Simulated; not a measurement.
# Computed properties of CdTe

CdTe:
```
CdTe
1.0
    4.39348     0.00000     0.00000
    0.00000     4.39348     0.00000
    0.00000     0.00000     7.90561
Cd Te
2 2
Direct
  0.00000   0.50000   0.00000
  0.50000   0.00000   0.50000
  0.00000   0.00000   0.25000
  0.00000   0.00000   0.75000
```

Space group P4_2/mmc (No. 131); conventional cell a = b = 4.3935 Å, c = 7.9056 Å, α = β = γ = 90.00°.

Method: DFT-PBE with PAW potentials. Geometry: relaxed at this level of theory. Other levels are named where they apply.

**Cell and energy**

| Quantity | Value |
|---|---|
| Volume per atom | 38.15 Å³ |
| Density | 5.22 g/cm³ |
| Formation energy from the elements (no fitted shifts) | -0.12 eV/atom |

**Electronic structure**

| Quantity | Value |
|---|---|
| Electronic character | metallic (no gap) |
| Density of states at the Fermi level | 0.24 states/eV per atom (mean over ±0.08 eV) |

**Mechanics**

| Item | Value |
|---|---|
| Bulk modulus (Birch–Murnaghan fit) | 25.1 GPa |
| Pressure derivative B′ | 3.0 |

The cell is a constructed one: a structure type filled with these elements; neither database checked (COD, Materials Project) lists it. It is not the phase usual at ambient conditions (space group No. 216). Symmetry was held in the PBE relaxation; its stability against distortions is not shown here. The references are the lowest solids computed at this level, not always the standard phases. Spin–orbit coupling is left out wherever it is not named.

Potentials: the later of the program's two PAW sets.
